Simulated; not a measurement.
NiO$_{2}$:
```
NiO2
1.0
    4.33652     0.00000     0.00000
    0.00000     4.37427     0.00000
    0.00000     0.00000    28.00000
Ni O
2 4
Direct
  0.00000   0.00000   0.50000
  0.50000   0.50000   0.50000
  0.10388   0.39316   0.48561
  0.89612   0.60684   0.51439
  0.39612   0.89316   0.48561
  0.60388   0.10684   0.51439
```
The layer is periodic in x and y and isolated along z.

Relaxed with r²SCAN+D4.

Task: Tabulate the total density of states from plane-wave PAW r²SCAN+D4.

Result: States/eV per cell of 6 atoms, means over 0.25 eV bins, energy of the bin centre from the valence-band maximum.

```csv
E (eV),total
-7.85,2.33
-7.60,3.82
-7.35,2.97
-7.10,3.42
-6.85,2.79
-6.60,5.67
-6.35,4.58
-6.10,4.54
-5.85,1.53
-5.60,1.03
-5.35,2.17
-5.10,2.41
-4.85,3.34
-4.60,2.12
-4.35,1.68
-4.10,2.67
-3.85,3.64
-3.60,4.72
-3.35,4.14
-3.10,2.39
-2.85,1.37
-2.60,1.94
-2.35,8.95
-2.10,5.10
-1.85,0.00
-1.60,0.54
-1.35,12.71
-1.10,12.33
-0.85,10.81
-0.60,8.08
-0.35,2.15
-0.10,1.37
0.15,0.00
0.40,0.00
0.65,0.00
0.90,1.67
1.15,4.36
1.40,5.26
1.65,1.84
1.90,1.46
2.15,1.33
2.40,2.58
2.65,5.36
2.90,4.82
3.15,2.59
3.40,0.74
3.65,0.00
3.90,0.00
4.15,0.00
4.40,0.01
4.65,0.63
4.90,0.73
5.15,1.66
```

Space group P2_1/c (puckered pentagonal (PdSe2)-type). The layer was typed in or built on a layer type; whether it exists free-standing was not checked. Symmetry was held in the r²SCAN+D4 relaxation; whether a distortion lowers the energy is not shown. The run is not spin-polarised. No Hubbard U is applied.

Potentials: the later of the program's two PAW sets.
